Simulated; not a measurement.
BeSe (zinc blende, space group No. 216) under volume change, PBEsol (plane waves, PAW), scaled uniformly.

```tsv
V (Å³/atom)	E − E(relaxed) (meV/atom)	P (GPa)
15.344	39.6	9.01
15.850	16.7	5.55
16.356	4.0	2.58
16.862	0.0	0.01
17.368	3.6	-2.21
17.874	13.7	-4.13
18.379	29.4	-5.79
```

What does a third-order Birch–Murnaghan fit give for V₀, B₀ and B′?

V₀ = 16.86 Å³/atom, B₀ = 79.5 GPa, B′ = 3.9.

Space group F-43m (zinc blende). The PBEsol relaxation kept the symmetry of its start.

Potentials: the earlier of the program's two PAW sets. The files were generated under PBE; for other functionals the program regenerates the frozen cores, and for LDA and PBEsol the local potential too.
